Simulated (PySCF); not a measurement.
# CH5FO2Si2 (SMILES F[Si@H]1OC[SiH2]O1): properties at several levels of theory

| quantity | value | level | conditions |
|---|---|---|---|
| dipole moment | 2.35 D | CAM-B3LYP/def2-TZVP, PySCF | [1] |
| dipole moment | 2.09 D | PBE/def2-TZVP, PySCF | [1] |
| highest occupied level | -9.88 eV | CAM-B3LYP/def2-TZVP, PySCF | [1] |
| highest occupied level | -7.00 eV | PBE/def2-TZVP, PySCF | [1] |
| mean static polarisability | 60.0 bohr³ | CAM-B3LYP/def2-TZVP, PySCF | [1] |
| mean static polarisability | 63.8 bohr³ | PBE/def2-TZVP, PySCF | [1] |
| orbital gap | 10.55 eV | CAM-B3LYP/def2-TZVP, PySCF | [1] |
| orbital gap | 5.81 eV | PBE/def2-TZVP, PySCF | [1] |

[1] gas phase, geometry B3LYP-D3(BJ)/def2-SVP.

Each value carries the errors of the level beside it; levels differ from row to row.
